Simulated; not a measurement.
Na3In: distorted cells

Level of theory: DFT PBE, scalar-relativistic, plane waves, PAW.

Cutoff 420 eV; k points 8×8×8 on the computed 4-atom cell (Γ-centred); Gaussian smearing, width 0.10 eV; no spin polarisation.

Reference cell:

```
CELL_PARAMETERS angstrom
0.00000 3.89046 3.89046
3.89046 0.00000 3.89046
3.89046 3.89046 0.00000
ATOMIC_POSITIONS crystal
Na 0.25000 0.25000 0.25000
Na 0.75000 0.75000 0.75000
Na 0.50000 0.50000 0.50000
In 0.00000 0.00000 0.00000
```

Each variant moves atoms of this cell by the vectors given, if any (Å), and then applies a symmetric strain (tensor components, Cartesian axes). The reference cell isn't relaxed at this level. Energies are per atom at zero smearing, counted from the lowest variant. Pressure is positive in compression.

1. no strain; moves: Na2 (-0.054, -0.216, 0.033)
2. strain (xx yy zz yz xz xy, %) 4.93 4.93 1.93 0.00 0.00 0.00; moves: Na1 (0.000, 0.000, 0.082); Na2 (0.000, 0.000, 0.082); In4 (0.000, 0.000, -0.163)
3. strain (xx yy zz yz xz xy, %) -1.98 -1.98 -3.48 0.00 0.00 0.00; moves: Na1 (0.000, 0.000, 0.055); Na2 (0.000, 0.000, 0.055); Na3 (0.000, 0.000, 0.063); In4 (0.000, 0.000, -0.173)

```
variant  ΔE (meV/atom) P (GPa) largest force (eV/Å) gap on mesh (eV) space group
      1            0.0     0.41                  0.31                 0           P1
      2            8.0    -0.88                  0.23                 0         I4mm
      3              ?        ?                     ?                 ?            ?
```

Problem. Give the withheld rows.

Solution.
```tsv
variant	ΔE (meV/atom)	P (GPa)	largest force (eV/Å)	gap on mesh (eV)	space group
3	14.5	1.78	0.40	0	I4mm
```

Cost: 3 timed runs behind this (PBE single point; inputs of 4 atoms) took 23 s to 2.3 min of wall time each, on one thread (processor not recorded). Launch command: `dft run input.yaml --threads 1 --pin off --max-ram 1331MiB --backend cpu --events-out ev --progress --plain --runs-dir out`. The program was a development build.
